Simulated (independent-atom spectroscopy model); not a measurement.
## X-ray reflectivity of Al / VO₂ / InP

Calculated: specular X-ray reflectivity by Parratt recursion with Névot-Croce roughness and Henke factors; no beam divergence or background; θ is the grazing angle of incidence, not 2θ. Photon energy 17479.3 eV; layers from the top.

```
layer  density (g/cm³)  thickness (nm)  roughness of its top (nm)
   Al             2.55            14.7                       0.19
  VO₂             4.01            11.9                       0.75
  InP             4.81       substrate                       0.44
```

| θ (°) | log₁₀ R |
| --- | --- |
| 0.07 | 0.00 |
| 0.09 | -0.01 |
| 0.11 | -0.01 |
| 0.13 | -0.17 |
| 0.15 | -1.25 |
| 0.17 | -1.46 |
| 0.19 | -1.62 |
| 0.21 | -2.21 |
| 0.23 | -3.72 |
| 0.25 | -2.69 |
| 0.27 | -2.57 |
| 0.29 | -2.68 |
| 0.31 | -2.77 |
| 0.33 | -2.98 |
| 0.35 | -3.59 |
| 0.37 | -3.93 |
| 0.39 | -3.37 |
| 0.41 | -3.30 |
| 0.43 | -3.46 |
| 0.45 | -3.63 |
| 0.47 | -3.78 |
| 0.49 | -4.14 |
| 0.51 | -4.34 |
| 0.53 | -3.97 |
| 0.55 | -3.85 |
| 0.57 | -4.00 |
| 0.59 | -4.26 |
| 0.61 | -4.36 |
| 0.63 | -4.46 |
| 0.65 | -4.61 |
| 0.67 | -4.49 |
| 0.69 | -4.34 |
| 0.71 | -4.42 |
| 0.73 | -4.68 |
| 0.75 | -4.82 |
| 0.77 | -4.77 |
| 0.79 | -4.83 |
| 0.81 | -4.89 |
| 0.83 | -4.81 |
| 0.85 | -4.80 |

The reflectivity stays below one half from 0.15° on. Away from its ends the grid shows 6 minima deeper than 0.02 in log₁₀ R, and log₁₀ R is -4.8 at 0.85°. Above the critical angle this step would barely resolve the fastest fringes.
